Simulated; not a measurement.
## AcSb in the CrB-type structure

Level of theory: DFT, PBE, scalar-relativistic, no spin polarisation; plane waves to 600 eV with PAW datasets, 8×8×8 k-mesh, Gaussian smearing of 0.05 eV; PAW files: the program's generated set soft_2.

```yaml
crystal:
  lattice:
    - [2.23171, -6.36155, 0.00000]
    - [2.23171, 6.36155, 0.00000]
    - [0.00000, 0.00000, 5.16485]
  atoms:
    - { symbol: Ac, position: [0.87640, 0.12360, 0.25000] }
    - { symbol: Ac, position: [0.12360, 0.87640, 0.75000] }
    - { symbol: Sb, position: [0.61370, 0.38630, 0.25000] }
    - { symbol: Sb, position: [0.38630, 0.61370, 0.75000] }
```

The cell came from substitution into a structure type; whether the compound takes it is for experiment to say.

The geometry was relaxed with PBE and stays fixed; the gap of the first row includes a band path, the others are on their meshes. A negative pressure means that the level wants a smaller cell.

```tsv
level	k-mesh	gap (eV)	P (GPa)	f electrons (Löwdin)	rough cost (core-min)
PBE	8×8×8	metal	0.0	0.42	–
```

Task: One more run on this cell gave a gap of zero (metallic), a pressure of -2.2 GPa. Which level was it?
A. LDA (8×8×8)
B. r²SCAN (8×8×8)
C. PBEsol (8×8×8)

Result: C.

Task: One more run on this cell gave a gap of zero (metallic), a pressure of -3.4 GPa. Which level was it?
A. r²SCAN (8×8×8)
B. LDA (8×8×8)
C. PBEsol (8×8×8)

Result: B.

The levels offered and not asked for:
```csv
level,k-mesh,gap (eV),P (GPa),f electrons (Löwdin),rough cost (core-min)
r²SCAN,8×8×8,metal,0.3,0.42,2.6
```

**Why the levels differ.**

To first order a pressure P at this geometry moves the equilibrium volume by ΔV/V ≈ P/B0, with B0 = 46 GPa from PBE's equation of state: r²SCAN 0.31/45.6 = +0.7 %, about 36.9 Å³/atom; PBEsol −2.24/45.6 = −4.9 %, about 34.9 Å³/atom; LDA −3.41/45.6 = −7.5 %, about 33.9 Å³/atom (from 36.66). These are estimates, not relaxations, and those over 6 % overshoot where the cell shrinks, since it stiffens.

The pressures rise from LDA over PBEsol to PBE. The gradient terms favour an uneven density and so weaken the binding; PBEsol's are smaller than PBE's, and LDA has none.

No row holds spin–orbit coupling, which matters for elements this heavy.

Pressures are a third of the stress tensor's trace; costs are rough, on shared cores.
